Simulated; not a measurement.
# Relaxing AcSe in the antiNiAs structure

Level of theory: DFT, PBEsol, scalar-relativistic, no spin polarisation; plane waves to 600 eV with PAW datasets, 8×8×4 k-mesh, Gaussian smearing of 0.05 eV; PAW files: the program's generated set soft_2.

The cell came from substitution into a structure type; whether the compound takes it is for experiment to say.

Starting cell:

```
Ac Se
1.0
     4.81628    0.00000    0.00000
    -2.40814    4.17102    0.00000
     0.00000    0.00000    6.71271
Ac Se
2 2
Direct
  0.33333 0.66667 0.25000
  0.66667 0.33333 0.75000
  0.00000 0.00000 0.00000
  0.00000 0.00000 0.50000
```

The first steps of the search for zero pressure:

| run | level | k-mesh | kind | V (Å³/atom) | P (GPa) | gap on the mesh (eV) |
| --- | --- | --- | --- | --- | --- | --- |
| 1 | PBEsol | 4×4×4 | fixed cell | 33.71 | -4.8 | metal |
| 2 | PBEsol | 4×4×4 | shape and atoms relaxed, volume fixed | 33.71 | -5.2 | metal |

(1) At which volume does PBEsol reach zero pressure?

Answer:

(1) 30.54 Å³/atom, about 9.4 % under the start.

The steps that followed:

| run | level | k-mesh | kind | V (Å³/atom) | P (GPa) | E − E(final) (meV/atom) | gap on the mesh (eV) |
| --- | --- | --- | --- | --- | --- | --- | --- |
| 3 | PBEsol | 4×4×4 | shape and atoms relaxed, volume fixed | 32.55 | -3.5 | – | metal |
| 4 | PBEsol | 4×4×4 | shape and atoms relaxed, volume fixed | 30.92 | -0.6 | – | metal |
| 5 | PBEsol | 4×4×4 | shape and atoms relaxed, volume fixed | 30.66 | 0.0 | – | metal |
| 6 | PBEsol | 8×8×4 | shape and atoms relaxed, volume fixed | 30.66 | -0.3 | 0.1 | metal |
| 7 | PBEsol | 8×8×4 | shape and atoms relaxed, volume fixed | 30.54 | 0.0 | 0.0 | metal |

Cell and atoms are those of this level's equilibrium.

The final structure (symmetry read at 0.01 Å). Symmetry: P6_3/mmc, No. 194, hexagonal system. The conventional cell has a = 4.332 Å, b = 4.332 Å, c = 7.517 Å, α = 90.00°, β = 90.00°, γ = 120.00°. Ac (site symmetry -6m2) is surrounded by 6 Se at 3.13 Å. Around Se (site symmetry -3m) lie 6 Ac at 3.13 Å. (Shells end 15 % past the nearest neighbour.)

At the final geometry the gap, band path included, is zero (metallic). The equation of state gives B0 = 67 GPa and B0′ = 4.2. Against the elements' standard states, run alike and uncorrected, the formation energy is -1.86 eV/atom. The runs in the table took roughly 5 core-minutes.

**Why it comes out so.**

A formal count (Ac³⁺, Se²⁻) leaves 1 electron a formula unit beyond the anions' closed shells. It goes into the bands above the anion p states, which fits the metal found.

These numbers lack spin–orbit coupling.
